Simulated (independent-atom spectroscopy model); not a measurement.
Simulated for a thin foil from relativistic binary-encounter-Bethe cross sections with tabulated yields, Coster-Kronig feeding and branching; no absorption or detector response. Only a fixed set of main lines is modelled (Kα, Kβ; from Sc Lℓ, Lη, Lα, Lβ1-4,6,15, Lγ1-3; from Gd Mα and Mβ, which are rough), and Siegbahn partners within 80 eV are merged at their weighted mean. Lines under 0.5 % are left out. Conditions: 200 keV beam, spectrum up to 20 keV.

Problem. Which composition gives this spectrum?

| energy (keV) | relative intensity |
| --- | --- |
| 1.709 | 100.0 |
| 1.740 | 98.3 |
| 1.766 | 31.3 |
| 1.836 | 2.7 |
| 7.173 | 2.5 |
| 8.140 | 55.1 |
| 8.428 | 0.62 |
| 9.213 | 4.4 |
| 9.316 | 0.61 |
| 9.343 | 23.2 |
| 9.488 | 5.5 |
| 9.651 | 9.7 |
| 10.895 | 4.3 |
| 11.251 | 2.5 |

In this model the signal per atom, relative to the largest, is 1.00 for the peak at 1.709, 0.491 for the peak at 1.740.

A. TaSi₂
B. Ta₂Si
C. Ta₃Si
D. Ta₅Si₃

Solution. A. Assignments: 1.709 Ta Mα1,2, 1.740 Si Kα1,2, 1.766 Ta Mβ, 1.836 Si Kβ1,3, 7.173 Ta Lℓ, 8.140 Ta Lα1,2, 8.428 Ta Lη, 9.213 Ta Lβ4, 9.316 Ta Lβ6, 9.343 Ta Lβ1, 9.488 Ta Lβ3, 9.651 Ta Lβ2,15, 10.895 Ta Lγ1, 11.251 Ta Lγ2,3. Intensity over signal per atom gives Ta 100.0/1.00 ≈ 100, Si 98.3/0.491 ≈ 200, in the ratio 1 : 2.
